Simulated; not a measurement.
An input:

Input:
```yaml
crystal:
  lattice:
    - [4.3096091651, 0.0, 0.0]
    - [-2.1548045825, 3.7322310174, 0.0]
    - [0.0, 0.0, 3.6536600206]
  atoms:
    - { symbol: Li, position: [0.0, 0.0, 0.0] }
    - { symbol: C, position: [0.0, 0.3335997799, 0.5] }
    - { symbol: C, position: [0.0, 0.6664002201, 0.5] }
    - { symbol: C, position: [0.6664002201, 0.0, 0.5] }
    - { symbol: C, position: [0.3335997799, 0.0, 0.5] }
    - { symbol: C, position: [0.6664002201, 0.6664002201, 0.5] }
    - { symbol: C, position: [0.3335997799, 0.3335997799, 0.5] }
kpoints:
  mp_grid: { grid: [11, 11, 11] }
basis: { xc_grid: 2 }
hamiltonian:
  xc: pbesol
  pseudopotentials: { paw: { folder: ./paw }, kind: paw }
scf:
  occupations: { method: gaussian, width: 0.05 }
relax:
  f_tol: 0.002
  max_steps: 60
  cell: { stress_tol: 0.03 }
output: { eigenvalues: true }
```

### Question
How many symmetry operations and irreducible k-points will the run report?

### Answer
24 operations, 96 of 1331 k-points.

### Question
With a cutoff of 420 eV, how many plane waves at Γ?

### Answer
1147.

It took around 40 core-seconds (rough) on shared server cores.

Space group P6/mmm. The workflow started from a Materials Project entry (that database holds measured and hypothetical structures alike); the Crystallography Open Database copy checked does not list it. Its standing as an ambient phase is unchecked. Symmetry was held in the PBEsol relaxation; its stability against distortions is not shown here.

Potentials: the earlier of the program's two PAW sets. The files were generated under PBE; for other functionals the program regenerates the frozen cores, and for LDA and PBEsol the local potential too.

The program is a plane-wave DFT code.
